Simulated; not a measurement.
## Computed scan of one atom of the cell: Cu3N (ReO3 type, space group Pm-3m)

Starting cell, Cu3N (ReO3 type, space group Pm-3m):

```
Cu3N
1.0
    3.78721     0.00000     0.00000
    0.00000     3.78721     0.00000
    0.00000     0.00000     3.78721
N Cu
1 3
Direct
  0.00000   0.00000   0.00000
  0.50000   0.00000   0.00000
  0.00000   0.00000   0.50000
  0.00000   0.50000   0.00000
```

In each cell atom 2 (Cu, nearest neighbour N at 1.894 Å; its periodic images, 3.8 Å or more away, move with it) moves by s·(-1.000, 0.000, 0.000) (towards the nearest neighbour), the rest being held.

Calculation: r2SCAN (plane waves to 500 eV, PAW, scalar-relativistic). k mesh 7×7×7 (Γ-centred), Fermi-Dirac smearing 0.05 eV. Energies are smeared free energies. Compression counts positive. Left out: 2 of 11 points, with atoms too close for the PAW data. F∥ is the force on the atom along that direction. Cu3N is run without spin polarisation. Cu3N was relaxed with its symmetry unable to fall. ΔE is measured from the undisplaced structure.

```json
[
 {"s (Å)": "-0.304", "ΔE (eV/cell)": "1.203", "F∥ (eV/Å)": "9.391", "P (GPa)": "11.6"},
 {"s (Å)": "-0.228", "ΔE (eV/cell)": "0.623", "F∥ (eV/Å)": "6.056", "P (GPa)": "6.2"},
 {"s (Å)": "-0.152", "ΔE (eV/cell)": "0.260", "F∥ (eV/Å)": "3.594", "P (GPa)": "2.7"},
 {"s (Å)": "-0.076", "ΔE (eV/cell)": "0.063", "F∥ (eV/Å)": "1.670", "P (GPa)": "0.6"},
 {"s (Å)": "0.000", "ΔE (eV/cell)": "0.000", "F∥ (eV/Å)": "0.000", "P (GPa)": "0.0"},
 {"s (Å)": "0.076", "ΔE (eV/cell)": "0.063", "F∥ (eV/Å)": "-1.670", "P (GPa)": "0.6"},
 {"s (Å)": "0.152", "ΔE (eV/cell)": "0.260", "F∥ (eV/Å)": "-3.594", "P (GPa)": "2.7"},
 {"s (Å)": "0.228", "ΔE (eV/cell)": "0.623", "F∥ (eV/Å)": "-6.056", "P (GPa)": "6.2"},
 {"s (Å)": "0.304", "ΔE (eV/cell)": "1.203", "F∥ (eV/Å)": "-9.391", "P (GPa)": "11.6"}
]
```

Derived quantities:

The energy at s = 0.304 Å is 1203 meV/cell. The force along the line at s = -0.304 Å is 9.39 eV/Å. The force constant k = d²E/ds² at s = 0 (finite differences) comes out as 21.4 eV/Å². Symmetry of the curve: even: the same for both signs. Shape of the curve: a single well with its minimum at or next to zero displacement. Harmonic estimate at the end of the scan: ½ks² = 990 meV/cell against the computed 1203 meV/cell, so the well is stiffer than harmonic there.

The 11 points together took very roughly 2.5 core-minutes.

(A displaced cell: forces are minus the slopes of the energy, force constants its curvatures, and phonons follow from these.)
